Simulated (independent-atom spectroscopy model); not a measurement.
Computed as the mass-weighted sum of elemental attenuation coefficients from the Elam tables.

Problem. What fraction of a narrow beam of 511 keV photons passes 18 mm of YThFe₁₄B (density 8.04 g/cm³)?

Solution. The formula mass is 1114 g/mol (xraylib weights).

```csv
element,atoms,mass fraction,μ/ρ (cm²/g),product
Y,1,0.0798,0.08494,0.006781
Th,1,0.2083,0.1830,0.03812
Fe,14,0.7021,0.08326,0.05846
B,1,0.0097,0.07993,0.0007759
```

The sum is μ/ρ = 0.1041 cm²/g, so μ = 0.8373 cm⁻¹ and the transmission is exp(−μt) = 0.222.
